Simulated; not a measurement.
# Cr$_{3}$Ge: reading a single point

```
Ge Cr
1.0
     3.72481    0.00000    0.00000
     0.00000    3.72481    0.00000
     0.00000    0.00000    3.72481
Ge Cr
1 3
Direct
  0.00000 0.00000 0.00000
  0.00000 0.50000 0.50000
  0.50000 0.00000 0.50000
  0.50000 0.50000 0.00000
```

Single point with r2SCAN, with U_eff = 3.89 eV on Cr d (all-electron-ortho-atomic projectors), no spin polarisation. Cutoff 500 eV, PAW datasets, 9×9×9 Γ-centred k mesh, fermi-dirac filling (width 0.1 eV).

(1) What do density and ELF say about some of the short contacts?

(2) Is the cell too large or too small?

(3) Metal or insulator?

(4) How is the charge shared?

Origin: a known structure type with other elements, at an estimated volume, so it need not be a known compound. Caveats: no spin polarisation, so a magnetic state may lie lower.

Results:

(1) Ge–Cr at 2.63 Å: least valence density 0.25 e/Å³ and ELF 0.07 there. Cr–Cr at 2.63 Å: least valence density 0.33 e/Å³ and ELF 0.38 there. Both are smooth PAW fields, read partly inside the augmentation spheres.

(2) The pressure is -3.8 GPa (compression positive), so with the atoms held at these fractions the cell would first shrink.

(3) It is a metal, with about 2 states/eV a cell as the mean within 0.25 eV of the Fermi level, mostly Cr d (92 %).

(4) Bader charges in e: Cr +0.30, Ge -0.89. In the mean Cr gives up most and Ge takes most.

The run behind this (4 atoms in its input) took 40 s of wall time on one thread (processor not recorded). The program was a development build.
